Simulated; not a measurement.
## Fields on a plane of hypothetical Au (diamond)

```yaml
crystal:
  lattice:
    - [0.00000, 3.01252, 3.01252]
    - [3.01252, 0.00000, 3.01252]
    - [3.01252, 3.01252, 0.00000]
  atoms:
    - { symbol: Au, position: [0.75000, 0.75000, 0.75000] }
    - { symbol: Au, position: [0.50000, 0.50000, 0.50000] }
```

The slice is a {100} plane (indices of the conventional cell) through the point (0.750, 0.750, 0.750) (fractional), spanned by u = [100] and v = [0 1 -1] in vectors of this cell: u (4.26 Å) and v (4.26 Å, at 90° to u). It covers one period; positions are fractions (u, v).

Atoms on it: Au at (0.00, 0.00).

Calculation: PBEsol (plane waves to 420 eV, PAW, scalar-relativistic). k mesh 13×13×13. These are valence fields of a PAW run, semicore shells included where kept as valence: close to a nucleus they are smooth pseudo fields. Au was placed on the diamond prototype; in this space group it isn't among the measured cells at hand, so it is a hypothetical phase, unless it forms under other conditions; the measured ambient cells at hand have space group No. 225. Au was relaxed with its symmetry unable to fall. Spin-orbit coupling is left out, though Au is heavy.

```
|xxxxxxxxxx  --**##########**--  xxxxxxxx|
|xxxxxxxxxx  ==**##########**==  xxxxxxxx|
|xxxxxxxx  --**##%%%%%%%%%%##**--  xxxxxx|
|xxxxxx  ::++##%%%%%%%%%%%%%%##++::  xxxx|
|      --++##%%%%@@@@@@@@@@%%%%##++--    |
|----==**##%%%%@@@@@@@@@@@@@@%%%%##**==--|
|******##%%%%@@@@@@@@@@@@@@@@@@%%%%##****|
|######%%%%@@@@@@@@@@@@@@@@@@@@@@%%%%####|
|######%%%%@@@@@@@@@@@@@@@@@@@@@@%%%%####|
|######%%%%@@@@@@@@@@@@@@@@@@@@@@%%%%####|
|######%%%%@@@@@@@@@@@@@@@@@@@@@@%%%%####|
|######%%%%@@@@@@@@@@@@@@@@@@@@@@%%%%####|
|******##%%%%@@@@@@@@@@@@@@@@@@%%%%##****|
|----==**##%%%%@@@@@@@@@@@@@@%%%%##**==--|
|      --++##%%%%@@@@@@@@@@%%%%##++--    |
|xxxxxx  ::++##%%%%%%%%%%%%%%##++::  xxxx|
|xxxxxxxx  --**##%%%%%%%%%%##**--  xxxxxx|
|xxxxxxxxxx  ==**##########**==  xxxxxxxx|
|xxxxxxxxxx  --**##########**--  xxxxxxxx|
|xxxxxxxxxx  --**##########**--  xxxxxxxx|
```
Scale: ten equal steps from 0.00 (start of ' ') to 8.43 (end of '@'), in the order ' .:-=+*#%@'. Values: electrostatic potential energy of an electron, from the cell's mean, in eV. The map has 20 points along u (two characters each, u = 0 at the left) and 20 along v (v = 0 in the bottom row). Points within 1 Å of a nucleus are blanked (x), as the pseudised field means little there. Values under 0 eV are set to 0. The zero, the cell's mean, hangs on the PAW cores.

```
|xxxxxx997755443333333333333344557799xxxx|
|xxxx9988664433332222222222333344668899xx|
|9999887755443322222222222222334455778899|
|7777665544333322111111111122333344556677|
|5555444433332211111111111111223333444455|
|4444333333221111000000000011112233333344|
|3333332222111100000000000000111122223333|
|3333222211110000000000000000001111222233|
|3333222211110000000000000000001111222233|
|3333222211110000000000000000001111222233|
|3333222211110000000000000000001111222233|
|3333222211110000000000000000001111222233|
|3333332222111100000000000000111122223333|
|4444333333221111000000000011112233333344|
|5555444433332211111111111111223333444455|
|7777665544333322111111111122333344556677|
|9999887755443322222222222222334455778899|
|xxxx9988664433332222222222333344668899xx|
|xxxxxx997755443333333333333344557799xxxx|
|xxxxxx997755443333333333333344557799xxxx|
```
Scale: ten equal steps from 0.02 (start of '0') to 0.57 (end of '9'), in the order '0123456789'. Values: electron localisation function (ELF). The map has 20 points along u (two characters each, u = 0 at the left) and 20 along v (v = 0 in the bottom row). Points within 0.5 Å of a nucleus are blanked (x), as the pseudised field means little there.
